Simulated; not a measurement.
Crystals of one structure type (rock salt) and one family of elements, relaxed and computed with DFT-LDA with PAW potentials.

```csv
crystal,V (Å³/atom),"highest Γ mode, no LO–TO term (cm⁻¹)"
ScAs,19.19,257
LuSb,26.05,152
YSb,27.82,174
LuBi,27.84,124
LaAs,27.87,?
LaSb,32.78,129
LaBi,34.36,112
```

Fit a straight line to ln ω against ln V and predict the withheld value.

Least squares on the 6 shown rows: ln ω = -1.35 × ln V + (9.498), with a scatter of 11 %. For LaAs this gives 149. The run itself gave 134, within the scatter.

Standing as an ambient phase not checked: ScAs, rock salt; LuSb, rock salt; YSb, rock salt; LuBi, rock salt; LaAs, rock salt; LaSb, rock salt; LaBi, rock salt. Perhaps ordered models of mixed-site phases: LuBi, rock salt. All cells were relaxed under the symmetry of their starts (and spin orders); stability against distortions was not tested throughout. Rows with no word on spin ran without spin polarisation. Scalar-relativistic: spin–orbit coupling is off unless named, which matters more the heavier the elements.

Potentials: the later of the program's two PAW sets.
